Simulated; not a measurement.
Input file for the program:

Input:
```yaml
crystal:
  lattice:
    - [2.690499844, 0.0, 0.0]
    - [-1.345249922, 2.3300412137, 0.0]
    - [0.0, 0.0, 4.2510090748]
  atoms:
    - { symbol: Ru, position: [0.3333333333, 0.6666666667, 0.75] }
    - { symbol: Ru, position: [0.6666666667, 0.3333333333, 0.25] }
kpoints:
  mp_grid: { grid: [17, 17, 10] }
  band_path:
    path:
      - [[0.0, 0.0, 0.0], [0.5, 0.0, 0.0], [0.3333333333, 0.3333333333, 0.0], [0.0, 0.0, 0.0], [0.0, 0.0, 0.5], [0.5, 0.0, 0.5], [0.3333333333, 0.3333333333, 0.5], [0.0, 0.0, 0.5]]  # Γ-M-K-Γ-A-L-H-A
      - [[0.5, 0.0, 0.5], [0.5, 0.0, 0.0]]  # L-M
      - [[0.3333333333, 0.3333333333, 0.5], [0.3333333333, 0.3333333333, 0.0]]  # H-K
    npoints: 12
basis: { xc_grid: 2 }
hamiltonian:
  xc: pbesol
  pseudopotentials: { paw: { folder: ./paw }, kind: paw }
scf:
  n_extra_bands: 8
  convergence: { dr2_threshold: 0.0000000001 }
  occupations: { method: gaussian, width: 0.1 }
checkpoint: { write: metal.run }
output:
  forces: true
  stress: true
  eigenvalues: true
  cutoff_correction: 700 eV
  dos:
    e_range: [-15.0, 12.0]
    de: 0.05
    nscf_kmesh: { grid: [26, 26, 15] }
    projected: { site_lists: { cell: [Ru] } }
```

Output (shortened):

```
Pseudopotential: Ru, paw, valence charge 16
Functional definition: PBEsol
Crystal: 2 atoms, lattice volume = 26.649 Å³
Basis set: ecut = 420 eV, 537 PW (Γ), exchange–correlation on 36×36×60 points (8 copies of the dense FFT grid, shifted against one another)
Bands: 24, of which v1, the nominal top of the filled ones, is band 16 counted from 1 (15 counted from 0)
Symmetry: 24 space group operations
Space group: P63/mmc (ITA 194), of the structure as read, at distance tolerance 3.0e-5 Å
k-points: 198 of 2890
SCF iter   1: F=—  HF=-11634.561233 eV  |F-HF|=—  |Δ(HF+E_count)|=         —  Δρ=1.31e-1  dr2=4.38e0  ethr=3.10e-3  ⟨swp⟩=5.0  Hψ=19742  notcnv=0  defer=22
preconditioner: auto → none
SCF iter   2: F=—  HF=-11633.564685 eV  |F-HF|=—  |Δ(HF+E_count)|=   9.97e-1  Δρ=7.50e-2  dr2=1.42e0  ethr=3.10e-3  ⟨swp⟩=2.8  Hψ=9190  notcnv=0  defer=631
SCF iter   3: F=—  HF=-11633.092758 eV  |F-HF|=—  |Δ(HF+E_count)|=   4.72e-1  Δρ=4.28e-3  dr2=2.52e-3  ethr=3.10e-3  ⟨swp⟩=2.1  Hψ=6834  notcnv=0  defer=631
SCF iter   4: F=—  HF=-11633.093818 eV  |F-HF|=—  |Δ(HF+E_count)|=   1.06e-3  Δρ=4.21e-4  dr2=2.77e-5  ethr=7.87e-6  ⟨swp⟩=2.6  Hψ=9569  notcnv=0  defer=606
SCF iter   5: F=—  HF=-11633.093808 eV  |F-HF|=—  |Δ(HF+E_count)|=   1.04e-5  Δρ=8.22e-5  dr2=1.14e-6  ethr=8.65e-8  ⟨swp⟩=2.5  Hψ=6112  notcnv=0  defer=606
SCF iter   6: F=—  HF=-11633.093807 eV  |F-HF|=—  |Δ(HF+E_count)|=   3.73e-7  Δρ=2.02e-5  dr2=5.30e-8  ethr=3.56e-9  ⟨swp⟩=2.3  Hψ=6862  notcnv=0  defer=606
SCF iter   7: F=—  HF=-11633.093807 eV  |F-HF|=—  |Δ(HF+E_count)|=   2.28e-8  Δρ=2.06e-6  dr2=6.34e-10  ethr=1.66e-10  ⟨swp⟩=2.6  Hψ=7612  notcnv=0  defer=606
SCF iter   8: F=-11633.093807 eV  HF=-11633.093807 eV  |F-HF|=3.64e-12  |Δ(HF+E_count)|=  1.06e-10  Δρ=1.28e-7  dr2=3.18e-12  ethr=1.00e-12  ⟨swp⟩=9.1  Hψ=21827  notcnv=0
SCF 1 converged in 8 iterations: F = -11633.093807 eV  dr2 = 3.18e-12
NSCF: frozen V_eff on 111 k-points
NSCF: frozen V_eff on 560 k-points
SCF converged after 8 iterations
Free energy (F): -11633.093807 eV
Harris-Foulkes:  -11633.093807 eV  (|F-HF|=3.64e-12)
Internal energy: -11633.082604 eV  (E = F + TS)
E sigma→0 (E₀):  -11633.088206 eV
Entropy (-TS):   -0.011203 eV (-5.602 meV/atom)
Estimated correction to a cutoff of 700 eV: -0.005777 eV
Fermi energy:    23.738130 eV
--- Per-component energies (eV) ---
  E_band       = -101.089823
  E_kinetic    = 921.560389
  E_local      = -2501.208999  (includes V_loc(G=0)·N_el)
  E_nonlocal   = 828.384553
  E_hartree    = 826.716161
  E_xc         = -338.984549
  E_vxc        = -430.093024  (∫ρ·V_xc dr)
  E_paw        = -6879.940145  (= ΣΔE_a)
  E_vpaw       = -573.166346  (= ΣTr[D̂ρ^β])
  E_aug_tail   = 0.001173  (compensation charges beyond the density's cutoff)
  E_ewald      = -4490.117781
  E_core_change = 0.506593  (= ΣΔE_core)
  E_smearing   = -0.011203  (= −TS)
  E_closure    = 0.000000  (closes the sum)
  Σ components = -11633.093807   (vs F -11633.093807, Δ=0.00e0)
  [band-id]    e_kinetic+e_local+e_nonlocal+2·e_hartree+e_vxc+e_vpaw+e_augmentation_tail = -101.089932   (vs E_band -101.089823, Δ=-1.09e-4)
--- Forces (eV/Å), atoms counted from 1 ---
  atom   1  Ru     0.00000000     0.00000000     0.00000000
  atom   2  Ru     0.00000000     0.00000000     0.00000000
  max |Σ_I F_I| component: 9.25e-18 eV/Å
--- Stress (GPa, compression-positive) ---
       -0.009304       0.000000       0.000000
        0.000000      -0.009304       0.000000
        0.000000       0.000000      -0.003523
  P = ⅓ Tr σ = -0.0074 GPa (-0.074 kbar)
--- Band table (eV; the first three rows and the last of 198) ---
  k-point 0: bands = ["-49.3925", "-49.1676", "-19.9318", "-18.9364", "-18.9364", "-18.7537", "-18.7537", "-18.7015", "15.5486", "17.3245", "21.0268", "21.0268", "21.2304", "21.7381", "21.7381", "22.2743", "22.2743", "24.9460", "24.9460", "24.9898", …
  k-point 1: bands = ["-49.3870", "-49.1732", "-19.9031", "-18.9320", "-18.9320", "-18.7582", "-18.7582", "-18.7332", "15.6635", "17.3638", "20.9551", "20.9551", "21.1719", "21.6683", "21.6683", "22.4379", "22.4379", "24.6093", "24.9545", "24.9545", …
  k-point 2: bands = ["-49.3713", "-49.1894", "-19.8194", "-18.9191", "-18.9191", "-18.8246", "-18.7713", "-18.7713", "15.9947", "17.4693", "20.8292", "20.8292", "21.0161", "21.4866", "21.4866", "22.8302", "22.8302", "23.6785", "24.9482", "24.9482", …
  k-point 197: bands = ["-49.1514", "-49.1514", "-19.6841", "-19.6841", "-19.3830", "-19.3830", "-18.9151", "-18.9151", "18.7813", "18.7813", "19.5405", "19.5405", "20.9067", "20.9067", "22.5231", "22.5231", "25.0120", "25.0120", "31.9495", "31.9495", …
```

Cost: around 22 core-seconds (rough) on shared cores.

Space group P6_3/mmc (hcp (Mg type)). The cell was relaxed with PBEsol under the symmetry of its start. The run is not spin-polarised. Scalar-relativistic: spin–orbit coupling is off unless named, which matters more the heavier the elements.

Potentials: the earlier of the program's two PAW sets. The files were generated under PBE; for other functionals the program regenerates the frozen cores, and for LDA and PBEsol the local potential too.

The program is a plane-wave DFT code.
